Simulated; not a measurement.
TiTe2 (anatase, space group No. 141), the unnamed program at the PBE level (PAW), all energies at zero smearing, with the estimated change up to a 700 eV cutoff added, with one set of potentials and settings (totals compare only within such a set). Cell of 6 atoms (2 Ti, 4 Te): -32922.144 eV.

```json
[
 {"element": "Ti", "reference phase": "P6/mmm, 3 atoms in the cell", "E (eV/atom)": "-2499.6739"},
 {"element": "Te", "reference phase": "P3_221, 3 atoms in the cell", "E (eV/atom)": "-6979.9590"}
]
```

Formation energy per atom, worked out: (-32922.144 − 2×(-2499.6739) − 4×(-6979.9590))/6 = -0.493 eV/atom (-48 kJ per mol of atoms), at 0 K, without zero-point energy or fitted corrections.

Space group I4_1/amd (anatase). The cell is a constructed one: a structure type filled with these elements; neither database checked (COD, Materials Project) lists it. COD files the formula under space group No. 164, so this cell is another polymorph or a model. Whether it is the stable phase at ambient conditions was not checked. The PBE relaxation kept the symmetry of its start; its stability against distortions is not shown here. The run is not spin-polarised. The references are the lowest solids computed at this level, not always the standard phases. Spin–orbit coupling is left out wherever it is not named.

Potentials: the later of the program's two PAW sets.
